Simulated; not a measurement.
Input file for the unnamed code:

Unnamed-code input:
```yaml
crystal:
  lattice:
    - [1.5096, -5.707, 0.0]
    - [1.5096, 5.707, 0.0]
    - [0.0, 0.0, 2.9902]
  atoms:
    - { symbol: Al, position: [0.0, 0.0, 0.0] }
    - { symbol: W, position: [0.35307, 0.64693, 0.5] }
    - { symbol: W, position: [0.64693, 0.35307, 0.5] }
    - { symbol: B, position: [0.20579, 0.79421, 0.0] }
    - { symbol: B, position: [0.79421, 0.20579, 0.0] }
kpoints:
  mp_grid: { grid: [8, 8, 8] }
basis: { xc_grid: 2 }
hamiltonian:
  xc: pbesol
  pseudopotentials: { kind: paw }
scf:
  occupations: { method: gaussian, width: 0.05 }
relax:
  f_tol: 0.02
  max_steps: 150
  cell: {}
output: { eigenvalues: true }
```

Output (shortened):

```
Relaxation: its limit of steps is 150 (relax.max_steps)
Pseudopotentials: kind: paw
Pseudopotential: Al, paw, valence charge 3
Pseudopotential: W, paw, valence charge 14
Pseudopotential: B, paw, valence charge 3
Functional definition: PBEsol
Crystal: 5 atoms, lattice volume = 51.523 Å³
Basis set: ecut = 420 eV, 971 PW (Γ), exchange–correlation on 80×80×40 points (8 copies of the dense FFT grid, shifted against one another)
Bands: 24, of which v1, the nominal top of the filled ones, is band 19 counted from 1 (18 counted from 0)
Symmetry: 8 space group operations
Space group: Cmmm (ITA 65), of the structure as read, at distance tolerance 3.7e-5 Å
k-points: 105 of 512
PAW frozen core: Al, regenerated for the run's functional, and the local potential with it
PAW frozen core: W, regenerated for the run's functional, and the local potential with it
PAW frozen core: B, regenerated for the run's functional, and the local potential with it
Initial wavefunctions: pseudopotential atomic-orbital guess
Eigensolver: davidson
Functional: x = pbesol(κ = 0.804, μ = 0.12345679012345678), c = pbesol(β = 0.046)
all-band conjugate gradients solve this SCF's bands
SCF 1 converged in 6 iterations: F = -21344.268489 eV  dr2 = 1.16e-8
relax step   1: F+E_penalty+E_count = -21344.26848928 eV  Δ(F+E_penalty+E_count) = +0.000e0 eV  max|allowed force component| = 1.822e0 eV/Å  Δτ_max = 0.0000 Å  P = +25.712 GPa  Ω = 51.523 Å³  (6 SCF iters, dr2 threshold 1.00e-7 eV, accepted)
density extrapolation: transplant  |δρ|_rms = 4.092e-2 e/Å³  SAD shift = 1.033e-1 e/Å³
Crystal: 5 atoms, lattice volume = 55.932 Å³
Basis set: ecut = 420 eV, 1097 PW (Γ), exchange–correlation on 80×80×40 points (8 copies of the dense FFT grid, shifted against one another)
Initial density: handed on by an earlier stage of this run
Initial wavefunctions: those handed on with the density
SCF 2 converged in 6 iterations: F = -21344.610186 eV  dr2 = 2.15e-8
relax step   2: F+E_penalty+E_count = -21344.61018649 eV  Δ(F+E_penalty+E_count) = -3.417e-1 eV  max|allowed force component| = 1.001e-1 eV/Å  Δτ_max = 0.0361 Å  P = -4.430 GPa  Ω = 55.932 Å³  energy of the carried Pulay correction = -3.827e-3 eV  (6 SCF …
density extrapolation: transplant  |δρ|_rms = 3.774e-2 e/Å³  SAD shift = 2.346e-2 e/Å³
Crystal: 5 atoms, lattice volume = 55.030 Å³
Basis set: ecut = 420 eV, 1073 PW (Γ), exchange–correlation on 80×80×40 points (8 copies of the dense FFT grid, shifted against one another)
SCF 3 converged in 6 iterations: F = -21344.624087 eV  dr2 = 6.14e-10
relax step   3: F+E_penalty+E_count = -21344.62408736 eV  Δ(F+E_penalty+E_count) = -1.390e-2 eV  max|allowed force component| = 1.433e-1 eV/Å  Δτ_max = 0.0103 Å  P = -0.421 GPa  Ω = 55.030 Å³  energy of the carried Pulay correction = -3.071e-3 eV  (6 SCF …
density extrapolation: transplant  |δρ|_rms = 3.815e-2 e/Å³  SAD shift = 1.057e-2 e/Å³
Crystal: 5 atoms, lattice volume = 55.000 Å³
SCF 4 converged in 6 iterations: F = -21344.625375 eV  dr2 = 1.47e-10
relax step   4: F+E_penalty+E_count = -21344.62537542 eV  Δ(F+E_penalty+E_count) = -1.288e-3 eV  max|allowed force component| = 2.733e-2 eV/Å  Δτ_max = 0.0075 Å  P = -0.019 GPa  Ω = 55.000 Å³  energy of the carried Pulay correction = -3.045e-3 eV  (6 SCF …
density extrapolation: transplant  |δρ|_rms = 3.827e-2 e/Å³  SAD shift = 1.129e-3 e/Å³
Crystal: 5 atoms, lattice volume = 54.995 Å³
SCF 5 converged in 6 iterations: F = -21344.625476 eV  dr2 = 1.12e-11
relax step   5: F+E_penalty+E_count = -21344.62547551 eV  Δ(F+E_penalty+E_count) = -1.001e-4 eV  max|allowed force component| = 2.003e-3 eV/Å  Δτ_max = 0.0022 Å  P = +0.008 GPa  Ω = 54.995 Å³  energy of the carried Pulay correction = -3.041e-3 eV  (6 SCF …
Crystal: 5 atoms, lattice volume = 54.995 Å³
Basis set: ecut = 420 eV, 1073 PW (Γ), exchange–correlation on 80×80×48 points (8 copies of the dense FFT grid, shifted against one another)
Initial wavefunctions: pseudopotential atomic-orbital guess (no wavefunctions were taken with the density)
SCF 6 converged in 6 iterations: F = -21344.629289 eV  dr2 = 1.67e-13
relax step   6: F+E_penalty+E_count = -21344.62928895 eV  Δ(F+E_penalty+E_count) = -3.813e-3 eV  max|allowed force component| = 1.292e-3 eV/Å  Δτ_max = 0.0000 Å  P = +0.066 GPa  Ω = 54.995 Å³  stress off target by 9.36e-2 GPa  SCF on the basis re-selected at …
density extrapolation: transplant  |δρ|_rms = 3.825e-2 e/Å³  SAD shift = 2.203e-4 e/Å³
Crystal: 5 atoms, lattice volume = 55.007 Å³
SCF 7 converged in 6 iterations: F = -21344.629283 eV  dr2 = 9.77e-14
relax step   7: F+E_penalty+E_count = -21344.62928255 eV  Δ(F+E_penalty+E_count) = +6.403e-6 eV  max|allowed force component| = 2.192e-4 eV/Å  Δτ_max = 0.0000 Å  P = +0.003 GPa  Ω = 55.007 Å³  energy of the carried Pulay correction = -9.639e-6 eV  (6 SCF …
Crystal: 5 atoms, lattice volume = 55.007 Å³
SCF 8 converged in 8 iterations: F = -21344.629296 eV  dr2 = 1.19e-15
relax step   8: F+E_penalty+E_count = -21344.62929599 eV  Δ(F+E_penalty+E_count) = -1.344e-5 eV  max|allowed force component| = 2.237e-4 eV/Å  Δτ_max = 0.0000 Å  P = +0.003 GPa  Ω = 55.007 Å³  stress off target by 6.12e-3 GPa  SCF on the basis re-selected at …
SCF converged after 8 iterations
Stability not checked: this state was not tested for a lower state beside it, because too few of the mixer's solves of this state at the end of the SCF gave a …
Free energy (F): -21344.629296 eV
Harris-Foulkes:  -21344.629296 eV  (|F-HF|=7.28e-12)
Internal energy: -21344.627534 eV  (E = F + TS)
E sigma→0 (E₀):  -21344.628415 eV
Entropy (-TS):   -0.001762 eV (-0.352 meV/atom)
Fermi energy:    18.232507 eV
--- Per-component energies (eV) ---
  E_band       = -182.274049
  E_kinetic    = 1035.036679
  E_local      = -1821.313626  (includes V_loc(G=0)·N_el)
  E_nonlocal   = 38.089109
  E_hartree    = 710.275442
  E_xc         = -639.176576
  E_vxc        = -589.615977  (∫ρ·V_xc dr)
  E_paw        = -17478.914203  (= ΣΔE_a)
  E_vpaw       = -265.020968  (= ΣTr[D̂ρ^β])
  E_aug_tail   = -0.000149  (compensation charges beyond the density's cutoff)
  E_ewald      = -3189.116355
  E_core_change = 0.492145  (= ΣΔE_core)
  E_smearing   = -0.001762  (= −TS)
  E_closure    = 0.000000  (closes the sum)
  Σ components = -21344.629296   (vs F -21344.629296, Δ=0.00e0)
--- Forces (eV/Å), atoms counted from 1 ---
  atom   1  Al     0.00000000     0.00000000     0.00000000
  atom   2  W      0.00000000     0.00013518     0.00000000
  atom   3  W      0.00000000    -0.00013518     0.00000000
  atom   4  B      0.00000000    -0.00022368     0.00000000
  atom   5  B      0.00000000     0.00022368     0.00000000
  max |Σ_I F_I| component: 0.00e0 eV/Å
--- Stress (GPa, compression-positive) ---
        0.004143       0.000000       0.000000
        0.000000      -0.002202       0.000000
        0.000000       0.000000       0.006120
  P = ⅓ Tr σ = 0.0027 GPa (0.027 kbar)
  The stress holds the Pulay correction. Without it, at fixed plane waves, as pw.x and ABINIT print it: P = -0.1219 GPa
  The stress includes an estimate of the error left by incomplete SCF convergence (largest component  0.0000 GPa; it does not cover the PAW one-centre terms).
--- Band table (eV; the first three rows and the last of 105) ---
  k-point 0: bands = ["-55.5535", "-55.5192", "-20.1263", "-19.8624", "-19.7845", "-19.7663", "-19.6488", "-19.6276", "4.5966", "8.8556", "10.5732", "13.9767", "14.0387", "14.1476", "14.1608", "14.6245", "19.0536", "19.1985", "19.7098", "19.8465", "19.9782", …
  k-point 1: bands = ["-55.5517", "-55.5174", "-20.1200", "-19.9107", "-19.8292", "-19.7611", "-19.6445", "-19.6236", "4.8630", "9.1776", "10.3179", "13.5873", "13.9084", "14.2814", "14.5029", "14.9241", "18.3014", "18.7949", "18.8377", "19.3004", "19.6954", …
  k-point 2: bands = ["-55.5474", "-55.5132", "-20.1051", "-20.0253", "-19.9358", "-19.7488", "-19.6342", "-19.6139", "5.5712", "9.8095", "10.0613", "12.8469", "13.5331", "14.3924", "14.9548", "15.6228", "17.5788", "17.7182", "17.7417", "19.4445", "19.4751", …
  k-point 104: bands = ["-55.5388", "-55.5095", "-20.1766", "-20.0935", "-20.0110", "-19.7372", "-19.6746", "-19.6135", "6.8424", "10.1578", "10.8767", "11.9439", "12.8987", "14.1186", "14.4024", "14.9330", "16.6081", "17.2116", "17.2634", "20.3975", …
  band table: 24 of 24 bands, residual norms ≤ 1.0e-3 eV
--- Relaxed structure (6 steps of the walk, 6 accepted, 2 SCFs on fresh bases) ---
  F+E_penalty+E_count = -21344.62929599 eV   max|allowed force component| = 2.237e-4 eV/Å   (the final SCF, on the basis selected at the relaxed cell)
to start a new deck from the relaxed geometry:
  cell:  # Å, volume = 55.0074 Å³
    - [1.533527478067852, -5.756751867904719, 0.0]
    - [1.533527478067852, 5.756751867904719, 0.0]
    - [0.0, 0.0, 3.1154590400945446]
  atoms:
    - { symbol: Al, position: [0.0, 0.0, 0.0] }
    - { symbol: W, position: [0.3566651048237276, 0.6433348951762724, 0.5] }
    - { symbol: W, position: [0.6433348951762724, 0.3566651048237276, 0.5] }
    - { symbol: B, position: [0.2057004880048247, 0.7942995119951752, 0.0] }
    - { symbol: B, position: [0.7942995119951752, 0.2057004880048247, 0.0] }
```

Cost: very roughly 70 core-seconds on shared cores.

The start of the workflow was typed in or built on a structure type; neither database checked (COD, Materials Project) lists it. Whether it is the stable phase at ambient conditions was not checked. The PBEsol relaxation kept the symmetry of its start; whether a distortion lowers the energy is not shown. The run is not spin-polarised. Spin–orbit coupling is left out wherever it is not named.

Potentials: the later of the program's two PAW sets.

The unnamed code is a plane-wave DFT program.
